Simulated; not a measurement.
CdTe:
```xyz
2
Lattice="2.1650 1.2499 3.5346 -2.1650 1.2499 3.5346 0.0000 -2.4999 3.5346" Properties=species:S:1:pos:R:3 pbc="T T T"
Cd     0.0000     0.0000     5.3020
Te     0.0000     0.0000     0.0000
```

This is the PBE-relaxed structure.

Task: All from PBE (plane waves, PAW), unless another level is named. Predict the electronic character.

Result: metallic (no gap).

Task: Next, the density of states at the Fermi level?

Result: 0.58 states/eV per atom (mean over ±0.08 eV).

Task: Predict the formation energy from the elements (no fitted shifts).

Result: -284 meV/atom.

Task: Give the gap with spin–orbit coupling.

Result: none (metallic).

Task: Give the Z2 indices of the occupied bands with spin–orbit coupling.

Result: 0;(000).

Space group Fm-3m (rock salt). This is a known high-pressure phase of the composition, computed here at zero pressure and temperature. Symmetry was held in the PBE relaxation; of distortions, only those at the zone centre were tested. The references are the lowest solids computed at this level, not always the standard phases. Spin–orbit coupling is left out wherever it is not named.

Potentials: the later of the program's two PAW sets.
